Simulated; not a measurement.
Q: SnPd₃ (Cu3Au type, Pm-3m) is relaxed with plane-wave PAW PBEsol. What lattice parameters of the conventional cell result?

A: a = 3.974 Å.

The workflow started from an entry of the Crystallography Open Database (COD), which files this formula under 2 space groups. Its standing as an ambient phase is unchecked. The cell was relaxed with PBEsol under the symmetry of its start; its stability against distortions is not shown here. The run is not spin-polarised. Spin–orbit coupling is left out wherever it is not named.

Potentials: the later of the program's two PAW sets.
